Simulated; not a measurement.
C in space group R-3m (No. 166; C on 6c, C on 6c, C on 6c; the four-coordinated 9R stacking of diamond layers, not rhombohedral graphite) at seven volumes, r²SCAN (plane waves, PAW), shape and atoms relaxed at each. One row is withheld.

| V (Å³/atom) | P (GPa) | gap on the k-mesh (eV) |
|---|---|---|
| 5.141 | 50.41 | 4.85 |
| 5.311 | 31.18 | 4.90 |
| 5.480 | 14.49 | 4.81 |
| 5.650 | -0.01 | 4.73 |
| 5.819 | -12.61 | 4.65 |
| 5.989 | ? | ? |
| 6.158 | -33.07 | 4.49 |

Problem. Fit the shown pressures and predict the withheld one.

Solution. P = (3/2)B₀(x^(7/2) − x^(5/2))[1 + (3/4)(B′ − 4)(x − 1)] with x = (V₀/V)^(2/3). Least squares on the six rows gives V₀ = 5.650 Å³/atom, B₀ = 450 GPa, B′ = 3.66. At V = 5.989, x = 0.9619 and P = -23.56 GPa. The run itself gave -23.56 GPa.

Problem. Do the same for the gap.

Solution. A parabola in y = ln(V/V₀) gives E_g = 4.75 + (-2.3)y + (-9)y² eV; at y = 0.0583 that is 4.58 eV. The run gave 4.57 eV. The gap turns over between the two smallest volumes, which suggests that another conduction-band valley becomes the lowest there. The parabola smooths over this turn, so its curvature is not that of a single band edge.

The start of the workflow was typed in or built on a structure type; the Crystallography Open Database files this formula in space group No. 166, but the cells were not matched. It is not the phase usual at ambient conditions (space group No. 194, 227). The cell was relaxed with r²SCAN under the symmetry of its start; whether a distortion lowers the energy is not shown.

Potentials: the earlier of the program's two PAW sets. The files were generated under PBE; for other functionals the program regenerates the frozen cores, and for LDA and PBEsol the local potential too.
